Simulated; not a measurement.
CsAu:
```
CELL_PARAMETERS angstrom
      4.37319     0.00000     0.00000
      0.00000     4.37319     0.00000
      0.00000     0.00000     4.37319
ATOMIC_POSITIONS crystal
  Cs 0.00000 0.00000 0.00000
  Au 0.50000 0.50000 0.50000
```

Relaxed with PBE. Special points in fractions of this cell's reciprocal vectors: Γ (0.000, 0.000, 0.000); X (0.000, 0.500, 0.000); M (0.500, 0.500, 0.000); R (0.500, 0.500, 0.500).

**Question.** List the band energies nearest the valence-band maximum at these points for PBE in a plane-wave PAW code.

**Answer.** In eV from the valence-band maximum; about four levels below and three above (degenerate sets whole), none deeper than 8.9 eV; points with the same levels are listed once.

```tsv
k	below	above
Γ	-2.27 -2.27 -1.93 -1.93 -1.93	4.06 4.06 6.27 6.27 6.27
X	-1.93 -1.93 -1.90 -0.90	1.08 4.10 4.49 4.49
M	-2.06 -2.06 -1.74 -1.04	3.46 3.46 4.41
R	-1.94 -1.94 -1.94 -1.73 -1.73 0.00	1.78 1.78 1.78
```

Space group Pm-3m (CsCl type). The workflow started from a Materials Project entry (that database holds measured and hypothetical structures alike); the Crystallography Open Database files this formula in space group No. 221, but the cells were not matched. Its standing as an ambient phase is unchecked. Symmetry was held in the PBE relaxation; its stability against distortions is not shown here. Scalar-relativistic: spin–orbit coupling is off unless named, which matters more the heavier the elements.

Potentials: the later of the program's two PAW sets.
